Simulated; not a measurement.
# MnMo6Se8: do the settings matter for the field gradients?

Cell: a computed structure from the Materials Project (it need not be an observed phase), taken as it stands.

```xyz
15
Lattice="4.8289 2.7880 3.7031 -4.8289 2.7880 3.7031 0.0000 -5.5759 3.7031" Properties=species:S:1:pos:R:3 pbc="T T T"
Mn    0.0000    0.0000    0.0000
Mo    0.6281    1.4373    4.4104
Mo   -0.6281   -1.4373    6.6988
Mo   -1.5587   -0.1747    4.4104
Mo    1.5587    0.1747    6.6988
Mo    0.9307   -1.2626    4.4104
Mo   -0.9307    1.2626    6.6988
Se   -1.8446    2.3953    4.6028
Se    1.8446   -2.3953    6.5064
Se    0.0000    0.0000    2.3775
Se    0.0000    0.0000    8.7318
Se    2.9967    0.3998    4.6028
Se   -2.9967   -0.3998    6.5064
Se   -1.1521   -2.7952    4.6028
Se    1.1521    2.7952    6.5064
```

Sites (sets of like atoms) are named by element and the number of their first atom in this list.

Reference run. Method: Kohn–Sham DFT, PBE, plane waves and PAW, scalar-relativistic, collinear spin, 420 eV cutoff, Γ-centred 5×5×5 k-points, Fermi–Dirac smearing 0.05 eV. Start moments as typed (μB): 4 on each Mn, none on the rest.

Q: The input is changed as follows: `total_charge`: not typed → 1. What happens to V_zz (10²¹ V/m²) and η?

A: 

| site | atom | V_zz reference | η reference | V_zz changed | η changed |
| --- | --- | --- | --- | --- | --- |
| Mn | 1 | -11.03 | 0.00 | -10.78 | 0.00 |
| Mo | 2 | 3.21 | 0.68 | 3.44 | 0.64 |
| Se8 | 8 | -9.40 | 0.30 | -9.55 | 0.41 |
| Se10 | 10 | 5.35 | 0.00 | 4.09 | 0.00 |

The largest change of V_zz is on Se10, from 5.35 to 4.09. In per cent, |V_zz| changes by -2 on Mn, +7 on Mo, -24 to +2 on Se (all sites that start above 2). The changed cell holds a charge of +1 on a uniform background, so it isn't the neutral crystal. SCF iterations: 14 and 15.

On the reference run: The largest force is 0.9 eV/Å, so the atoms aren't at the calculated equilibrium and relaxing them would move these values. With no gap above 0.1 eV, as in a metal, the gradients can converge slowly in k. Without spin–orbit coupling (the program notes it for Mo) the gradients can shift by some per cent, and by up to a factor of two, as the program warns. Semilocal functionals can leave a metal where correlation in the d or f shell opens a gap in the real compound, and that would change the values at and beside Mn and Mo. All moments are parallel here, as the start or the cell imposes; many such compounds order antiparallel, where fields and spin densities carried over to other atoms largely cancel. The magnetic order is the one that the run reached from its start moments, not necessarily the measured one.

Timing: of two timed runs behind this (inputs of 15 atoms), the shorter needed 6.4 min of wall time and the longer 7.3 min, on one thread of Intel Xeon at 2.5 GHz (Skylake/Cascade Lake). Launch command: `dft run input.yaml --threads 1 --pin off --max-ram 3072MiB --backend cpu --events-out ev --progress --plain --runs-dir out`. The hosts were shared, so the times are rough. The program was a development build.
